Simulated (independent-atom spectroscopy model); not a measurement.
## Electron backscattering and penetration of NdSiNi₄

Material: NdSiNi₄, density 8.171 g/cm³ (from a DFT-relaxed cell). Monte Carlo simulation with 6000 electron tracks, free-atom Dirac elastic cross sections and the Joy-Luo stopping power; no straggling, secondaries or channelling.

Input settings:

```yaml
task: "sem"
elements: ["Nd", "Si", "Ni"]
counts: [1, 1, 4]
density: 8.171   # g/cm^3
beam_energy: [10, 20, 25]   # keV
tilt: 70   # deg
```

Beam tilt 70° from the normal.

```
beam (keV)  backscatter coefficient  mean exit energy / beam energy  depth holding 99 % of tracks (nm)  median deposition depth (nm)  radius holding 90 % of exits (nm)
        10                     0.60                            0.82                                310                            77                                190
        20                     0.61                            0.83                                980                           250                                570
        25                     0.61                            0.84                               1400                           360                                800
```

Run: 1.3 s of CPU time on 1 thread of Intel(R) Xeon(R) Processor @ 2.60GHz (shared host), peak memory 0.87 GiB.
